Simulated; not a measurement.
# CaB6-type PaB₆

Method: PBE, scalar-relativistic; collinear spin; PAW, 420 eV, 8×8×8 k-mesh, Gaussian smearing of 0.05 eV; PAW files: the program's generated set soft_2.

```cif
data_structure
_symmetry_space_group_name_H-M 'P 1'
_symmetry_Int_Tables_number 1
_cell_length_a 4.0616
_cell_length_b 4.0616
_cell_length_c 4.0616
_cell_angle_alpha 90.000
_cell_angle_beta 90.000
_cell_angle_gamma 90.000
_cell_volume 67.00
loop_
_atom_site_label
_atom_site_type_symbol
_atom_site_fract_x
_atom_site_fract_y
_atom_site_fract_z
_atom_site_occupancy
Pa1 Pa 0.00000 0.00000 0.00000 1
B1 B 0.19667 0.50000 0.50000 1
B2 B 0.80333 0.50000 0.50000 1
B3 B 0.50000 0.50000 0.19667 1
B4 B 0.50000 0.50000 0.80333 1
B5 B 0.50000 0.19667 0.50000 1
B6 B 0.50000 0.80333 0.50000 1
```

The structure was built from a prototype; whether the compound forms in it isn't claimed.

Magnetic state: ferromagnetic, site spin moments Pa 0.19 μB.

The cell is relaxed to zero pressure at this level.

Path: Γ–X–M–Γ–R–X | R–M, with Γ = (0.000, 0.000, 0.000), X = (0.000, 0.500, 0.000), M = (0.500, 0.500, 0.000), R = (0.500, 0.500, 0.500) in reciprocal vectors of the calculation's cell.

Bands as a text map, energy in eV from the Fermi level (dashes), each leg drawn with the same width, + spin up, o spin down, # both:
```
  1.71 |  #  # # +  +   #  #   o        + o#         
  1.50 | o    #o#oo#     oooo o+         ##o         
  1.29 |o#ooo####++      #+##o+#o         ##         
  1.07 |###+#########ooo##o#o## ##      ####      ooo
  0.86 |+# #+  oo############+##+##    ####o    o####
  0.64 |o##o o#++++++   +##+#o#+###ooo###+++ooo###++ 
  0.43 |+  +o+            #  +    ##+###    ++##     
  0.21 |    +#ooo                ## #+#+#ooo##++#    
  0.00 |---#--+++#oo-------#----##-------+++-----#o--
 -0.21 |          ++###o       #       #          +##
 -0.43 |  #          + +o       #                    
 -0.64 |            o   ##### #o                     
 -0.86 | #          +       # o+                     
 -1.07 |#                #oo##+         #            
 -1.29 | #         #      ++                         
 -1.50 |  o                                          
 -1.71 |  +                                          
 -1.93 |   o   o  #                      # o         
 -2.14 |#######+o          o###            +         
 -2.36 | #      +          +              #          
 -2.57 |    #    #        # #  #                     
 -2.79 |  #  o   #            #    ####   # ####     
 -3.00 |     +  #                  # # #        ##   
 -3.21 |   #  ##         # #          # ## #  #   #  
 -3.43 |         o######   #      #   #  ##        ##
 -3.64 |    #  ##+     #       ## #     #  #         
 -3.86 |     ##    #    # #            #       #     
 -4.07 |       ##   #   #        #     #   #         
        Γ      X      M      Γ      R      XR       M
```

Problem. By these bands, is it a metal or an insulator, and if it has a gap, where are the band edges on this path?

Solution. A metal: bands cross the Fermi level.

Spin–orbit coupling, which matters for such heavy elements, is left out. The program flagged that the electronic state may be a saddle point and not a minimum. Site moments are of spin, integrated over atomic spheres.

A lower state of the open shells can't be excluded.

The run behind this (7 atoms in its input, 2 SCF iterations) took 12 s of wall time on 4 threads (processor not recorded). The program was a development build.
